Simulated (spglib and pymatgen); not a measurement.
Film: SnS, Cmcm (No. 63), a = 4.0904 Å, b = 11.7962 Å, c = 4.0903 Å, α = β = γ = 90.00°.

Substrate: TiO2, P4₂/mnm (No. 136), a = b = 4.5998 Å, c = 2.9592 Å, α = β = γ = 90.00°; face (001).

Q: How well do low-index faces of SnS match TiO2 (001)? Give a small common cell within about 3 % in length and 1 % in angle.

A: One answer among several that fit: lattice matching after Zur and McGill, cells up to 250 Å², about 3 % in length and 1 % in angle, strain as put on the film; geometry alone, chemistry at the interface ignored.

```
film face  film meshes  substrate meshes  area (Å²)  side 1 (Å)  side 2 (Å)  angle (°)  strain 1 (%)  strain 2 (%)
---------  -----------  ----------------  ---------  ----------  ----------  ---------  ------------  ------------
(100)             none                 –          –           –           –          –             –             –
(010)                5                 4       84.6        9.20        9.20       90.0          +0.6          +0.6
(001)             none                 –          –           –           –          –             –             –
(110)             none                 –          –           –           –          –             –             –
```

TiO2: Coordinates from mp-2657 of the Materials Project (computed, not measured).

Coordinates from mp-559676 of the Materials Project (computed, not measured). Worked out with spglib and pymatgen to 0.01 Å.
